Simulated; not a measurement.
CdTe (wurtzite, P6_3mc) under volume change, LDA (plane waves, PAW), shape and atoms relaxed at each volume.

```tsv
V (Å³/atom)	E − E(relaxed) (meV/atom)	P (GPa)	gap on the k-mesh (eV)
29.958	45.7	5.41	0.94
30.945	19.1	3.29	0.84
31.933	4.5	1.50	0.75
32.921	0.0	0.00	0.65
33.908	4.0	-1.26	0.56
34.896	15.2	-2.33	0.47
35.883	32.3	-3.22	0.39
```

### Question
What does a third-order Birch–Murnaghan fit give for V₀, B₀ and B′?

### Answer
V₀ = 32.92 Å³/atom, B₀ = 45.8 GPa, B′ = 4.8.

### Question
How does the gap respond to pressure near equilibrium?

### Answer
dE_g/d ln V ≈ -3.1 eV, so dE_g/dP = −(dE_g/d ln V)/B₀ ≈ 67 meV/GPa (for the gap sampled on this mesh).

The first step of the workflow began from a Materials Project structure, measured or hypothetical; the Crystallography Open Database copy checked does not list it. It is not the phase usual at ambient conditions (space group No. 216). The LDA relaxation kept the symmetry of its start; its stability against distortions is not shown here. Spin–orbit coupling is left out wherever it is not named.

Potentials: the earlier of the program's two PAW sets. The files were generated under PBE; for other functionals the program regenerates the frozen cores, and for LDA and PBEsol the local potential too.
